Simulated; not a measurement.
Structure search for GaNiO₃

Computed with an electronic-structure code, DFT PBE, scalar-relativistic, plane waves, PAW. Settings: cutoff 420 eV, Γ-centred meshes spaced at most about 0.3 Å⁻¹, and about 0.25 Å⁻¹ or finer for metals (2π included), Gaussian smearing. Spin is collinear in cells that carry moments; the others ran without spin or lost their moments.

Energies over the elements count from the elements' standard structures at the same level (O₂ as a molecule), with no fitted energy shifts.

Temperature and zero-point effects are left out. The comparison covers the computed candidates alone. No dispersion correction is applied, so the spacing and binding between layers, chains or molecules are poorly described (R3m), and this can change margins and order among such cells. Kohn–Sham gaps at this level usually fall short of measured ones. In such compounds of Ni a zero gap at this level may well be an artefact, since no Hubbard U is applied. In Amm2 at 13.8 Å³/atom an odd number of electrons in the primitive cell allows no gap without spin; a larger cell or a magnetic state could open one. Another magnetic order may lie lower.

Invented guesses were relaxed alike, and ends that match in structure, energy and magnetic state were merged. ΔE counts from the first row. Coordination counts O atoms around Ga and Ni (those within 1.25 times the shortest such distance or 1.15 times the sum of covalent radii, 1.27 where that leaves under three). The ends were matched against large subsets of the Crystallography Open Database and the Materials Project, so a missing match doesn't prove that a structure is unreported.

```tsv
#	reached from	type and space group	atoms	Å³/atom	coordination	ΔE (meV/atom)	gap on mesh (eV)	moments	in databases
1	a relaxed cell, shaken at random and relaxed again	Pm (No. 6)	5	12.9	Ga 4, Ni 5	0	0.12	parallel, 0.7 μB	no match
2	InPbCl3 type (Cm), changed on relaxing	Amm2 (No. 38)	10	13.7	Ga 4, Ni 5	15	0.00	opposed, 0.7 μB	no match
3	random cell	R3m (No. 160)	5	11.3	Ga 4, Ni 6	31	0.00	parallel, 0.8 μB	no match
4	InPbCl3 type (Cm), changed on relaxing	Amm2 (No. 38)	5	13.8	Ga 4, Ni 5	57	0.00	none	no match
5	RbNO3 type (R32)	R32 (No. 155)	5	10.4	Ga 3, Ni 6	333	0.00	parallel, 0.8 μB	no match
```

The lowest: Space group Pm (No. 6), monoclinic, a = 4.882 Å, b = 2.953 Å, c = 4.960 Å, β = 115.2°. Ga has 4 O at 1.83–1.90 Å; Ni has 5 O at 1.89–2.01 Å; O on its first site has 2 Ga at 1.83 Å and 1 Ni at 2.01 Å; O on its second site has 1 Ga at 1.86 Å and 2 Ni at 1.89 Å; O on its third site has 1 Ga at 1.90 Å and 2 Ni at 1.93 Å. Its energy over the elements is −1.158 eV/atom. Whether it is stable depends on the other phases of the system, which aren't compared here. An observed structure of this formula, if there is one, may be missing.

```
CELL_PARAMETERS angstrom
4.88233 0.00000 0.00000
0.00000 2.95310 0.00000
-2.10916 0.00000 4.48869
ATOMIC_POSITIONS crystal
Ga 0.44513 0.00000 0.54082
Ni 0.82719 0.50000 0.20890
O 0.49396 0.50000 0.34670
O 0.69485 0.00000 0.94724
O 0.02907 0.00000 0.46615
```

The second: Space group Amm2 (No. 38), orthorhombic, a = 2.957 Å, b = 5.370 Å, c = 8.643 Å. Around Ga lie 4 O at 1.82–1.88 Å; Ni is surrounded by 5 O at 1.91–2.00 Å; O on a site of symmetry mm2 is surrounded by 2 Ga at 1.82 Å and 1 Ni at 2.00 Å; O on a site of symmetry m is surrounded by 1 Ga at 1.88 Å and 2 Ni at 1.91 Å. Counting O atoms around Ga and Ni, the first and the second both have Ga 4, Ni 5. Cells relaxed within their symmetry can be saddle points.

```cif
data_structure
_symmetry_space_group_name_H-M 'Amm2'
_symmetry_Int_Tables_number 38
_cell_length_a 2.9572
_cell_length_b 5.3703
_cell_length_c 8.6433
_cell_angle_alpha 90.000
_cell_angle_beta 90.000
_cell_angle_gamma 90.000
_cell_volume 137.26
loop_
_atom_site_label
_atom_site_type_symbol
_atom_site_symmetry_multiplicity
_atom_site_Wyckoff_symbol
_atom_site_fract_x
_atom_site_fract_y
_atom_site_fract_z
_atom_site_occupancy
Ga1 Ga 2 a 0.00000 0.50000 0.95604 1
Ni1 Ni 2 b 0.50000 0.50000 0.30975 1
O1 O 2 b 0.50000 0.50000 0.07791 1
O2 O 4 d 0.00000 0.22263 0.82325 1
```

Some types were kept out of the candidates beforehand, so the set may lack a known form.
